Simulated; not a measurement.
**Which starts lead to the lowest Ti₂Ga cell?**

Method: DFT PBE, scalar-relativistic, plane waves, PAW. The screen uses 420 eV, coarse Γ-centred meshes (up to 0.6 Å⁻¹ on the start cell), Gaussian smearing of 0.2 eV, tolerances of 0.08 eV/Å and 0.8 GPa and 16 steps at most, with the symmetry of each start kept. No spin polarisation. Energies are free energies per atom, good to about 0.1 eV/atom between metallic cells, end volumes are rough, and groups of ends are read at 0.1 Å.

The candidates are structure types from databases with the species swapped, cells proposed by chemical analogy and random cells on Wyckoff sites, with guessed sizes.

| # | made from | sites | V start (Å³/atom) |
| --- | --- | --- | --- |
| 1 | random sites (P-6m2) | Ti 1f, 1c; Ga 1b | 17.3 |
| 2 | random sites (I4/mmm) | Ti 4e; Ga 2a | 15.4 |
| 3 | Yb2Sn cell (P6_3/mmc) | Ti 2a, 2c; Ga 2d | 18.4 |
| 4 | YCd2 cell (P-3m1) | Ti 2d; Ga 1a | 15.8 |
| 5 | Ce2Mg cell (P-6m2) | Ti 1f, 2g, 1a; Ga 2i | 15.4 |
| 6 | TmMg2 cell (P-3m1) | Ti 2d; Ga 1b | 20.5 |
| 7 | random sites (Pn-3m) | Ti 4c; Ga 2a | 17.0 |
| 8 | random sites (Pn-3m) | Ti 4b; Ga 2a | 15.2 |
| 9 | CdI2 cell (P6_3mc) | Ti 2a, 2b; Ga 2b | 15.8 |
| 10 | PIr2 cell (Fm-3m) | Ti 8c; Ga 4a | 13.9 |
| 11 | proposed by analogy (I4/mmm) | Ti 4e; Ga 2a | 14.9 |
| 12 | random sites (P4/mmm) | Ti 2g; Ga 1d | 19.1 |
| 13 | proposed by analogy (I4/mcm) | Ti 8h; Ga 4a | 14.9 |
| 14 | random sites (F-43m) | Ti 4a, 4c; Ga 4b | 19.0 |
| 15 | proposed by analogy (P6_3/mmc) | Ti 2a, 2d; Ga 2c | 14.9 |
| 16 | FeSi2 cell (P4/mmm) | Ti 2h; Ga 1a | 13.9 |
| 17 | random sites (P-6m2) | Ti 2g; Ga 1e | 16.8 |
| 18 | random sites (P-4m2) | Ti 2g; Ga 1c | 18.4 |
| 19 | random sites (P6/mmm) | Ti 2e; Ga 1a | 19.4 |
| 20 | random sites (I4/mmm) | Ti 4d; Ga 2b | 19.2 |
| 21 | proposed by analogy (P6/mmm) | Ti 2d; Ga 1a | 14.9 |
| 22 | random sites (P4/mmm) | Ti 1d, 1a; Ga 1b | 17.6 |
| 23 | HfNi2 cell (Fd-3m) | Ti 16c; Ga 8b | 16.3 |
| 24 | random sites (P6/mmm) | Ti 2d; Ga 1a | 16.8 |
| 25 | MnCl2 cell (R-3m) | Ti 6c; Ga 3a | 16.0 |
| 26 | In2Bi cell (P-6m2) | Ti 1b, 1c; Ga 1f | 16.7 |
| 27 | BaGa2 cell (P6mm) | Ti 2b; Ga 1a | 18.8 |
| 28 | Tb2Tl cell (P6_3/mmc) | Ti 2a, 2d; Ga 2c | 15.7 |
| 29 | proposed by analogy (Pnma) | Ti 4c, 4c; Ga 4c | 14.9 |

Q: Rank the ends, and say which starts fall together.

A: The lowest end has space group P6_3/mmc (No. 194) and 16.2 Å³/atom; candidates 3, 15 and 28 all fall into it. The lowest start before relaxing, candidate 28, is one of them. 3 other ends lie within 0.1 eV/atom of it, so the top isn't resolved yet.

| # | E start (eV/atom) | E end (eV/atom) | end group | V end (Å³/atom) | finished | same end as |
| --- | --- | --- | --- | --- | --- | --- |
| 3 | 0.12 | 0.00 | P6_3/mmc | 16.2 | yes | - |
| 28 | 0.01 | 0.00 | P6_3/mmc | 16.3 | yes | 3 |
| 15 | 0.05 | 0.00 | P6_3/mmc | 16.3 | yes | 3 |
| 29 | 0.15 | 0.03 | Pnma | 16.4 | yes | - |
| 11 | 0.16 | 0.06 | I4/mmm | 16.4 | yes | - |
| 2 | 1.67 | 0.07 | I4/mmm | 16.4 | yes | 11 |
| 13 | 0.21 | 0.10 | I4/mcm | 16.8 | yes | - |
| 9 | 1.61 | 0.21 | P6_3mc | 17.1 | yes | - |
| 5 | 0.48 | 0.21 | P-6m2 | 16.9 | yes | - |
| 25 | 1.66 | 0.21 | R-3m | 17.1 | yes | - |
| 27 | 1.50 | 0.26 | P6/mmm | 16.0 | yes | - |
| 21 | 0.30 | 0.27 | P6/mmm | 16.0 | yes | 27 |
| 6 | 0.55 | 0.27 | P6/mmm | 16.1 | yes | 27 |
| 4 | 0.43 | 0.27 | P6/mmm | 16.1 | yes | 27 |
| 24 | 0.44 | 0.27 | P6/mmm | 16.1 | yes | 27 |
| 26 | 0.31 | 0.29 | P-6m2 | 17.0 | yes | - |
| 1 | 1.67 | 0.30 | P-6m2 | 17.0 | yes | 26 |
| 17 | 2.22 | 0.36 | P-6m2 | 17.0 | yes | - |
| 16 | 0.99 | 0.37 | P4/mmm | 17.3 | yes | - |
| 12 | 1.18 | 0.38 | P4/mmm | 17.2 | yes | 16 |
| 10 | 1.07 | 0.43 | Fm-3m | 18.8 | yes | - |
| 20 | 0.51 | 0.43 | Fm-3m | 18.8 | yes | 10 |
| 18 | 0.99 | 0.53 | P4/mmm | 18.8 | yes | - |
| 23 | 0.55 | 0.54 | Fd-3m | 17.1 | yes | - |
| 19 | 1.69 | 0.72 | P6/mmm | 18.3 | yes | - |
| 22 | 0.95 | 0.82 | P4/mmm | 20.2 | yes | - |
| 14 | 1.01 | 1.00 | F-43m | 20.2 | yes | - |
| 7 | 2.98 | 1.87 | Pn-3m | 26.3 | yes | - |
| 8 | 3.76 | 1.87 | Pn-3m | 26.2 | yes | 7 |

Energies count from the lowest end; groups are read at 0.1 Å. Ends are matched loosely, so a merged end can be a slightly distorted copy, and ends listed apart can be strained forms of one structure.

The runs shown took about 16 CPU minutes on Intel(R) Xeon(R) Platinum 8259CL CPU @ 2.50GHz (Skylake/Cascade Lake), a shared host. Some types were kept out of the candidates beforehand, so the set may lack a known form.
